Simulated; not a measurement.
NbN (rock salt)

```
CELL_PARAMETERS angstrom
      0.00000     2.20579     2.20579
      2.20579     0.00000     2.20579
      2.20579     2.20579     0.00000
ATOMIC_POSITIONS crystal
  N  0.00000 0.00000 0.00000
  Nb 0.50000 0.50000 0.50000
```

The slice is a {100} plane (indices of the conventional cell) through the point (0.000, 0.000, 0.000) (fractional), spanned by u = [100] and v = [0 1 -1] in vectors of this cell: u (3.12 Å) and v (3.12 Å, at 90° to u). It covers one period; positions are fractions (u, v).

Calculation: r2SCAN (plane waves to 500 eV, PAW, scalar-relativistic). k mesh 18×18×18. Inside the PAW spheres the values are not all-electron values, and peaks at nuclei hang on which shells count as valence. NbN is run without spin polarisation. NbN was relaxed with its symmetry unable to fall. The PAW data are the program's earlier set. This is a high-temperature form of NbN.

Three fields on this plane, each scaled to ten steps between its own extremes (0 low, 9 high; the total valence density on a logarithmic scale, the potential cut 8 eV below its top; x marks points blanked near nuclei; v = 0 in the bottom row):

Map A
```
|xxxxxxxxx85210001258xxxxxxxx|
|xxxxxxxx9631000001369xxxxxxx|
|xxxxxxxx7410000000147xxxxxxx|
|xxxxxxxx4100000000014xxxxxxx|
|xxxxxxx520001222100025xxxxxx|
|xxxxxx5200124xxx4210025xxxxx|
|xxxxx52001xxxxxxxxx10025xxxx|
|xx9742001xxxxxxxxxxx1002479x|
|88641001xxxxxxxxxxxxx1001468|
|5531001xxxxxxxxxxxxxxx100135|
|3210002xxxxxxxxxxxxxxx200012|
|1100014xxxxxxxxxxxxxxx410001|
|000002xxxxxxxxxxxxxxxxx20000|
|000003xxxxxxxxxxxxxxxxx30000|
|000002xxxxxxxxxxxxxxxxx20000|
|1100014xxxxxxxxxxxxxxx410001|
|3210002xxxxxxxxxxxxxxx200012|
|5531001xxxxxxxxxxxxxxx100135|
|88641001xxxxxxxxxxxxx1001468|
|xx9742001xxxxxxxxxxx1002479x|
|xxxxx52001xxxxxxxxx10025xxxx|
|xxxxxx5200124xxx4210025xxxxx|
|xxxxxxx520001222100025xxxxxx|
|xxxxxxxx4100000000014xxxxxxx|
|xxxxxxxx7410000000147xxxxxxx|
|xxxxxxxx9631000001369xxxxxxx|
|xxxxxxxxx85210001258xxxxxxxx|
|xxxxxxxxx85310001358xxxxxxxx|
```

Map B
```
|xxxxxxxxx99998889999xxxxxxxx|
|xxxxxxxx8888777778888xxxxxxx|
|xxxxxxxx7766544456677xxxxxxx|
|xxxxxxxx5542100012455xxxxxxx|
|xxxxxxx432000000000234xxxxxx|
|xxxxxx4200000xxx0000024xxxxx|
|xxxxx42000xxxxxxxxx00024xxxx|
|xx8753000xxxxxxxxxxx0003578x|
|99875200xxxxxxxxxxxxx0025789|
|9986400xxxxxxxxxxxxxxx004689|
|9986200xxxxxxxxxxxxxxx002689|
|9975100xxxxxxxxxxxxxxx001579|
|987500xxxxxxxxxxxxxxxxx00578|
|987400xxxxxxxxxxxxxxxxx00478|
|987500xxxxxxxxxxxxxxxxx00578|
|9975100xxxxxxxxxxxxxxx001579|
|9986200xxxxxxxxxxxxxxx002689|
|9986400xxxxxxxxxxxxxxx004689|
|99875200xxxxxxxxxxxxx0025789|
|xx8753000xxxxxxxxxxx0003578x|
|xxxxx42000xxxxxxxxx00024xxxx|
|xxxxxx4200000xxx0000024xxxxx|
|xxxxxxx432000000000234xxxxxx|
|xxxxxxxx5542100012455xxxxxxx|
|xxxxxxxx7766544456677xxxxxxx|
|xxxxxxxx8888777778888xxxxxxx|
|xxxxxxxxx99998889999xxxxxxxx|
|xxxxxxxxx99999999999xxxxxxxx|
```

Map C
```
|xxxxxxxxx53100000135xxxxxxxx|
|xxxxxxxx7532100012357xxxxxxx|
|xxxxxxxx6432222222346xxxxxxx|
|xxxxxxxx6443344433446xxxxxxx|
|xxxxxxx755556777655557xxxxxx|
|xxxxxx7666789xxx9876667xxxxx|
|xxxxx76678xxxxxxxxx87667xxxx|
|xx7665679xxxxxxxxxxx9765667x|
|55544568xxxxxxxxxxxxx8654455|
|3333457xxxxxxxxxxxxxxx754333|
|1122358xxxxxxxxxxxxxxx853221|
|0012369xxxxxxxxxxxxxxx963210|
|000247xxxxxxxxxxxxxxxxx74200|
|000247xxxxxxxxxxxxxxxxx74200|
|000247xxxxxxxxxxxxxxxxx74200|
|0012369xxxxxxxxxxxxxxx963210|
|1122358xxxxxxxxxxxxxxx853221|
|3333457xxxxxxxxxxxxxxx754333|
|55544568xxxxxxxxxxxxx8654455|
|xx7665679xxxxxxxxxxx9765667x|
|xxxxx76678xxxxxxxxx87667xxxx|
|xxxxxx7666789xxx9876667xxxxx|
|xxxxxxx755556777655557xxxxxx|
|xxxxxxxx6443344433446xxxxxxx|
|xxxxxxxx6432222222346xxxxxxx|
|xxxxxxxx7532100012357xxxxxxx|
|xxxxxxxxx53100000135xxxxxxxx|
|xxxxxxxxx53100000135xxxxxxxx|
```

Task: Assign the maps to these fields: electron localisation function (ELF); valence electron density; electrostatic potential energy of an electron, from the cell's mean.

Result: A is the electron localisation function (ELF); B is the electrostatic potential energy of an electron, from the cell's mean; C is the valence electron density.
